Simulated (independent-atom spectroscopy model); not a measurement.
k-ratios are calculated against notional pure-element standards by Monte Carlo with 8000 tracks; absorption is included, secondary fluorescence is not, and H to Be give no line.

Task: At 25 keV and take-off angle 40° a compound of density 8.328 g/cm³ gives the k-ratios Gd Lα 0.300, Cu Kα 0.136, Sb Lα 0.484. It holds only these elements. What is its simplest formula?

Result: The composition follows by iterating the matrix correction: GdCuSb₂, with mass fractions Gd 33.9 %, Cu 13.7 %, Sb 52.4 %. The matrix corrections, mass fraction over k-ratio, are Gd 1.13, Cu 1.01, Sb 1.08; the escaping fractions of the generated X-rays are Gd 0.82, Cu 0.87, Sb 0.73.

Run: 1.2 s of CPU time on 1 thread of Intel(R) Xeon(R) Processor @ 2.60GHz (shared host), peak memory 0.87 GiB. The time includes the standards where they had not yet been cached.
